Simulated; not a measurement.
ScAl$_{3}$:
```
CELL_PARAMETERS angstrom
      4.03111     0.00000     0.00000
      0.00000     4.03111     0.00000
      0.00000     0.00000     4.03111
ATOMIC_POSITIONS crystal
  Sc 0.00000 0.00000 0.00000
  Al 0.50000 0.00000 0.50000
  Al 0.00000 0.50000 0.50000
  Al 0.50000 0.50000 0.00000
```

Relaxed with LDA. Special points in fractions of this cell's reciprocal vectors: Γ (0.000, 0.000, 0.000); X (0.000, 0.500, 0.000); M (0.500, 0.500, 0.000); R (0.500, 0.500, 0.500).

**Question.** List the band energies nearest the Fermi level at these points for LDA (plane waves, PAW).

**Answer.** In eV from the Fermi level; about four levels below and three above (degenerate sets whole), none deeper than 8.9 eV; points with the same levels are listed once.

| k | below | above |
|---|---|---|
| Γ | -2.70 -2.70 -1.81 -1.81 -1.81 | 1.27 1.28 1.28 1.28 |
| X | -7.44 -1.78 -1.78 -1.57 | 0.99 1.08 1.08 |
| M | -5.68 -5.68 -4.43 -0.59 -0.59 | 1.21 1.39 2.10 |
| R | -4.58 -2.94 -2.94 -2.94 | 1.04 2.64 2.64 |

Space group Pm-3m (Cu3Au type). The cell was relaxed with LDA under the symmetry of its start. No spin polarisation was allowed.

Potentials: the earlier of the program's two PAW sets. The files were generated under PBE; for other functionals the program regenerates the frozen cores, and for LDA and PBEsol the local potential too.
